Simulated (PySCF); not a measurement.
What different calculations give for C4H4OSe (SMILES C=C1[Se]CC1=O)

| quantity | value | level | conditions |
|---|---|---|---|
| dipole moment | 1.45 D | PBE/def2-TZVP, PySCF | [1] |
| dipole moment | 1.41 D | r2SCAN/def2-TZVP, PySCF | [1] |
| highest occupied level | -5.56 eV | PBE/def2-TZVP, PySCF | [1] |
| highest occupied level | -5.77 eV | r2SCAN/def2-TZVP, PySCF | [1] |
| mean static polarisability | 78.0 bohr³ | PBE/def2-TZVP, PySCF | [1] |
| mean static polarisability | 76.6 bohr³ | r2SCAN/def2-TZVP, PySCF | [1] |
| orbital gap | 2.51 eV | PBE/def2-TZVP, PySCF | [1] |
| orbital gap | 2.82 eV | r2SCAN/def2-TZVP, PySCF | [1] |

[1] gas phase, geometry B3LYP-D3(BJ)/def2-SVP.

Read each number with its level of theory.
